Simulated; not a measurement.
## Al2Cu3 and its competing phases

Theory: DFT PBE, scalar-relativistic, plane waves, PAW. All cells share a 420 eV cutoff and Γ-centred k meshes spaced at most about 0.3 Å⁻¹ (about 0.25 or finer for metals, 2π included). No spin polarisation.

Energies over the elements count from the elements' standard structures at the same level, with no fitted energy shifts.

All energies are static (0 K, no zero-point motion).

The competitors are the elements and 6 reference phases of this chemical system (from databases or known types: Al2Cu, Al3Cu, Al3Cu2, Al4Cu9, AlCu, AlCu3), relaxed at the same level; other known phases may be missing.

The candidate was reached from: Al and Cu ordered on hcp sites.

```cif
data_structure
_symmetry_space_group_name_H-M 'P-6m2'
_symmetry_Int_Tables_number 187
_cell_length_a 2.7435
_cell_length_b 2.7435
_cell_length_c 20.4622
_cell_angle_alpha 90.000
_cell_angle_beta 90.000
_cell_angle_gamma 120.000
_cell_volume 133.39
loop_
_atom_site_label
_atom_site_type_symbol
_atom_site_symmetry_multiplicity
_atom_site_Wyckoff_symbol
_atom_site_fract_x
_atom_site_fract_y
_atom_site_fract_z
_atom_site_occupancy
Al1 Al 2 i 0.66667 0.33333 0.69735 1
Al2 Al 2 i 0.66667 0.33333 0.89929 1
Cu1 Cu 2 h 0.33333 0.66667 0.59896 1
Cu2 Cu 2 h 0.33333 0.66667 0.79897 1
Cu3 Cu 1 c 0.33333 0.66667 0.00000 1
Cu4 Cu 1 f 0.66667 0.33333 0.50000 1
```

Question: Is it stable, and against what?

Answer: Not stable. Its formation energy is -0.098 eV/atom. The lowest competing mixture at this composition is this:

```tsv
phase	space group	source	share of atoms	ΔE_f (eV/atom)
AlCu	P-1 (No. 2)	Materials Project	0.4800	-0.220
Al4Cu9	P-43m (No. 215)	Materials Project	0.5200	-0.217
```

The mixture lies at -0.218 eV/atom, and the candidate lies 120 meV/atom above it. The candidate matches no cell in the subsets of the Crystallography Open Database and the Materials Project at hand. It is metastable at best. Whether it is a true minimum wasn't tested by phonons.
